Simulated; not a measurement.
# Settings compared: LaMgTl

Input:

```yaml
crystal:
  lattice:
    - [7.84705, 0.0, 0.0]
    - [-3.923525, 6.795749, 0.0]
    - [0.0, 0.0, 4.799225]
  atoms:
    - { symbol: La, position: [0.42374, 0.0, 0.0] }
    - { symbol: La, position: [0.57626, 0.57626, 0.0] }
    - { symbol: La, position: [0.0, 0.42374, 0.0] }
    - { symbol: Mg, position: [0.7552, 0.0, 0.5] }
    - { symbol: Mg, position: [0.2448, 0.2448, 0.5] }
    - { symbol: Mg, position: [0.0, 0.7552, 0.5] }
    - { symbol: Tl, position: [0.0, 0.0, 0.0] }
    - { symbol: Tl, position: [0.6667, 0.3333, 0.5] }
    - { symbol: Tl, position: [0.3333, 0.6667, 0.5] }
  symmetry: { tolerance: 0.0003 }
kpoints:
  mp_grid: { grid: [3, 3, 4], shift: [0, 0, 0] }
magnetization:
  spin_polarized: false
scf:
  occupations: { method: fermi_dirac }
hamiltonian:
  pseudopotentials: { kind: paw }
  xc: r2scan
basis:
  ecutwfc: 500
output:
  forces: true
  stress: true
  eigenvalues: true
```

The command:

```bash
dft run input.yaml --threads 1 --pin off --max-ram 2560MiB --backend cpu --events-out ev --progress --plain --runs-dir out
```

Origin of the cell: a database entry, scaled a little.

The smearing width isn't typed, so it takes its default of 0.1 eV.

Output of this run (shortened):

```
SCF iter   1: F=—  HF=-58953.219692 eV  Δρ=9.17e-3  dr2=3.59e-1  dr2_τ=6.12e-2
SCF iter   2: F=—  HF=-58953.357837 eV  Δρ=4.69e-3  dr2=1.31e-1  dr2_τ=2.74e-3
SCF iter   3: F=—  HF=-58953.332535 eV  Δρ=1.07e-3  dr2=7.23e-3  dr2_τ=3.39e-4
SCF iter   4: F=—  HF=-58953.332677 eV  Δρ=3.72e-4  dr2=7.93e-4  dr2_τ=2.40e-5
SCF iter   5: F=—  HF=-58953.332738 eV  Δρ=1.02e-4  dr2=5.73e-5  dr2_τ=1.36e-6
SCF iter   6: F=—  HF=-58953.332612 eV  Δρ=3.20e-5  dr2=4.68e-6  dr2_τ=8.78e-8
SCF iter   7: F=—  HF=-58953.332615 eV  Δρ=1.28e-5  dr2=8.76e-7  dr2_τ=6.95e-9
SCF iter   8: F=-58953.332616 eV  HF=-58953.332616 eV  Δρ=4.30e-6  dr2=9.12e-8  dr2_τ=2.34e-9
SCF 1 converged in 8 iterations: F = -58953.332616 eV  dr2 = 9.12e-8
SCF converged after 8 iterations
Free energy (F): -58953.332616 eV
Harris-Foulkes:  -58953.332616 eV  (|F-HF|=3.24e-8)
Internal energy: -58953.233687 eV  (E = F + TS)
E sigma→0 (E₀):  -58953.283152 eV
Entropy (-TS):   -0.098928 eV (-10.992 meV/atom)
Fermi energy:    9.975885 eV
--- Per-component energies (eV) ---
  E_band       = -1200.995821
  E_kinetic    = 1806.908695
  E_local      = -8710.067100  (includes V_loc(G=0)·N_el)
  E_nonlocal   = 1515.864884
  E_hartree    = 3176.153964
  E_xc         = -1129.684328
  E_vxc        = -1066.420038  (∫ρ·V_xc dr)
  E_paw        = -47783.568377  (= ΣΔE_a)
  E_vpaw       = -1168.595891  (= ΣTr[D̂ρ^β])
  E_aug_tail   = 0.000051  (compensation charges beyond the density's cutoff)
  E_vtau       = 69.012379  (kinetic-family band-sum trace: ∫τ·v_τ [+ j·A + Jᵃ·Aᵃ] dr)
  E_ewald      = -7832.087673
  E_core_change = 3.246196  (= ΣΔE_core)
  E_smearing   = -0.098928  (= −TS)
  Σ components = -58953.332616   (vs F -58953.332616, Δ=0.00e0)
--- Forces (eV/Å), atoms counted from 1 ---
  atom   1  La    -0.021327     0.000000     0.000000
[… 3 lines left out …]
  atom   5  Mg    -0.061977    -0.107348    -0.000000
  atom   6  Mg    -0.061977     0.107348     0.000000
  atom   7  Tl     0.000000     0.000000     0.000000
  atom   8  Tl    -0.000000    -0.000000    -0.000000
  atom   9  Tl    -0.000000     0.000000    -0.000000
  max |Σ_I F_I| component: 2.10e-16 eV/Å
--- Stress (GPa, compression-positive) ---
        0.179546       0.000000      -0.000000
       -0.000000       0.179546       0.000000
       -0.000000       0.000000       0.917582
  P = ⅓ Tr σ = 0.4256 GPa (4.256 kbar)
```

The same input was run again with these changes:

1. `accuracy` default → low; `scf.occupations.method` fermi_dirac → methfessel_paxton; `scf.occupations.width` default → 0.3
2. `scf.occupations.method` fermi_dirac → tetrahedron_uncorrected
3. `scf.convergence.dr2_threshold` default → 0.0001; `scf.mixing.preconditioner` default → ldos
4. `scf.initial_density.chi_scale` default → 0.3

```tsv
run	end	SCF iterations	P (GPa)	max force component (eV/Å)	moment (μB)	ΔE(σ→0) (meV/atom)
base	converged	8	0.43	0.124	–	0
1	converged	8	0.40	0.105	–	-0.47
2	converged	9	0.43	0.080	–	0.09
3	converged	6	0.43	0.124	–	0.00
4	converged	10	0.43	0.124	–	0.00
```

Energies are compared only where functional, datasets, charge and starting cell are the same.

Caveats of the base run: no spin-orbit coupling, though heavy elements are present; the k mesh is coarse if the cell is a metal.

Run 1: wide smearing.
Run 3: the SCF threshold is loose for forces.

Time of the base run: 28 s of wall time on 1 CPU thread(s) of a shared host, from the program's own first density.
